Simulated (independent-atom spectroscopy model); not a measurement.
# Angle-resolved photoemission from 7.9 nm WO₃ on InP

Simulated: angle-resolved photoelectron peak ratio of a uniform film on a substrate, with effective attenuation lengths from TPP-2M inelastic mean free paths (nominal band gaps) corrected for elastic scattering by the single-scattering albedo, Dirac-Hartree-Slater cross sections, magic-angle geometry in the dipole approximation. Angles are from the surface normal. Film WO₃ (6.74 g/cm³) on InP (4.81 g/cm³), photon energy 1486.7 eV, peaks W 4d5/2 (film) and In 3d5/2 (substrate).

Attenuation lengths: 1.81 nm for the film peak in the film, 1.58 nm for the substrate peak in the film and 1.98 nm in the substrate.

The ratio is R = R∞·[1 − exp(−d/(L_f cos θ))]/exp(−d/(L_s cos θ)), with L_f and L_s the first two lengths and R∞ = 0.5947 the ratio of the bulk signals, which holds the third.

```csv
emission angle (°),film/substrate ratio
0,88.4
10,95.6
20,122
30,193
```
